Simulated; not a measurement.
AlRh₃N:
```
CELL_PARAMETERS angstrom
      3.98960     0.00000     0.00000
      0.00000     3.98960     0.00000
      0.00000     0.00000     3.98960
ATOMIC_POSITIONS crystal
  Al 0.00000 0.00000 0.00000
  Rh 0.00000 0.50000 0.50000
  Rh 0.50000 0.00000 0.50000
  Rh 0.50000 0.50000 0.00000
  N  0.50000 0.50000 0.50000
```

Relaxed with PBEsol. Special points in fractions of this cell's reciprocal vectors: Γ (0.000, 0.000, 0.000); X (0.000, 0.500, 0.000); M (0.500, 0.500, 0.000); R (0.500, 0.500, 0.500).

Q: List the band energies nearest the Fermi level at these points for the unnamed program at the PBEsol level (PAW).

A: In eV from the Fermi level; about four levels below and three above (degenerate sets whole), none deeper than 8.9 eV; points with the same levels are listed once.

```tsv
k	below	above
Γ ↑	-1.92 -1.92 -0.07 -0.07 -0.07	0.00 1.37 1.37 1.37
X ↑	-1.24 -0.68 -0.68 -0.06	2.31 2.36 4.71 4.71
M ↑	-2.03 -1.83 -1.29 -0.80	0.05 0.58 0.58
R ↑	-1.46 -1.46 -0.23 -0.23 -0.23	2.23 2.23 2.23
Γ ↓	-2.04 -2.04 -2.04 -1.89 -1.89	0.00 0.00 0.00
X ↓	-1.98 -1.21 -0.62 -0.62	0.01 2.33 2.39
M ↓	-2.00 -1.77 -1.26 -0.78	0.12 0.63 0.63
R ↓	-1.43 -1.43 -0.18 -0.18 -0.18	2.28 2.28 2.28
```

Space group Pm-3m (anti-perovskite). The start of the workflow was typed in or built on a structure type; neither database checked (COD, Materials Project) lists it. Its standing as an ambient phase is unchecked. Symmetry was held in the PBEsol relaxation; whether a distortion lowers the energy is not shown. The run is a weak ferromagnet with 0.21 μB per cell on a 10×10×10 k-mesh; the relaxation on a 6×6×6 mesh gave 0.66 μB, so the small spin splitting is not converged with the mesh. The volume moved by 16 % from the start of the relaxation. Spin–orbit coupling is left out wherever it is not named.

Potentials: the later of the program's two PAW sets.
